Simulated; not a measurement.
InSbO₄:
```
CELL_PARAMETERS angstrom
     -2.93498     2.93498     3.90200
      2.93498    -2.93498     3.90200
      2.93498     2.93498    -3.90200
ATOMIC_POSITIONS crystal
  In 0.25000 0.75000 0.50000
  Sb 0.00000 0.00000 0.00000
  O  0.27032 0.35636 0.37280
  O  0.64364 0.01644 0.91396
  O  0.98356 0.89752 0.62720
  O  0.10248 0.72968 0.08604
```

Relaxed with the unnamed program at the r²SCAN level (PAW). Indices refer to the conventional cell of I-4, a = b = 5.8700 Å, c = 7.8040 Å, α = β = γ = 90.00°.

Task: Simulate the powder diffraction pattern (Fe Kα, λ = 1.93735 Å; lines above 1 %) up to 2θ = 90°.

Result: Simulated powder pattern, Fe Kα, λ = 1.93735 Å (kinematic, ideal powder, no thermal factors, no anomalous dispersion; the 30 strongest lines at most, above 1 %, up to 2θ = 90°):

| 2θ (°) | d (Å) | I/Imax (%) | hkl |
|---|---|---|---|
| 23.83 | 4.691 | 100 | (101) |
| 38.54 | 2.935 | 16 | (200) |
| 39.84 | 2.843 | 44 | (112) |
| 45.82 | 2.488 | 23 | (121)+(211) |
| 48.07 | 2.378 | 9.6 | (103) |
| 55.65 | 2.075 | 9.2 | (220) |
| 59.54 | 1.951 | 1.9 | (004) |
| 61.38 | 1.898 | 4.3 | (301) |
| 63.23 | 1.848 | 14 | (213)+(123) |
| 70.60 | 1.676 | 16 | (132)+(312) |
| 73.20 | 1.625 | 9.7 | (204) |
| 74.86 | 1.594 | 9.3 | (321)+(231) |
| 76.56 | 1.564 | 4.4 | (303) |
| 79.91 | 1.508 | 2.4 | (105) |
| 82.61 | 1.467 | 2.7 | (400) |
| 85.91 | 1.421 | 4.6 | (224) |
| 87.52 | 1.401 | 5.8 | (411)+(141) |
| 89.16 | 1.380 | 3.7 | (233)+(323) |

The start of the workflow was typed in or built on a structure type; neither database checked (COD, Materials Project) lists it. Whether it is the stable phase at ambient conditions was not checked. The cell was relaxed with r²SCAN under the symmetry of its start; whether a distortion lowers the energy is not shown. The volume moved by 22 % from the start of the relaxation. Spin–orbit coupling is left out wherever it is not named.

Potentials: the earlier of the program's two PAW sets. The files were generated under PBE; for other functionals the program regenerates the frozen cores, and for LDA and PBEsol the local potential too.
